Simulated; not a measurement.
A starting guess for SiO2:

```
CELL_PARAMETERS angstrom
      4.33157     0.00000     0.00000
      0.00000     4.33157     0.00000
      0.00000     0.00000     2.78955
ATOMIC_POSITIONS crystal
  Si 0.00000 0.00000 0.00000
  Si 0.50000 0.50000 0.50000
  O  0.30496 0.30496 0.00000
  O  0.80496 0.19504 0.50000
  O  0.19504 0.80496 0.50000
  O  0.69504 0.69504 0.00000
```

Q: What pressure and largest force component does DFT-PBEsol with PAW potentials find here?

A: -27.4 GPa and 0.48 eV/Å.

Q: Cell and atoms are relaxed under the start's symmetry. What changes?

A: The volume shrinks by 10.0 % and the energy changes by -84 meV/atom; space group P4_2/mnm. Structure at the end of this first relaxation, on a coarse k-mesh:
```
CELL_PARAMETERS angstrom
      4.19474     0.00000     0.00000
      0.00000     4.19474     0.00000
      0.00000     0.00000     2.67841
ATOMIC_POSITIONS crystal
  Si 0.00000 0.00000 0.00000
  Si 0.50000 0.50000 0.50000
  O  0.30606 0.30606 0.00000
  O  0.80606 0.19394 0.50000
  O  0.19394 0.80606 0.50000
  O  0.69394 0.69394 0.00000
```

This is a known high-pressure phase of the composition, computed here at zero pressure and temperature. The cell was relaxed with PBEsol under the symmetry of its start; whether a distortion lowers the energy is not shown.

Potentials: the later of the program's two PAW sets.
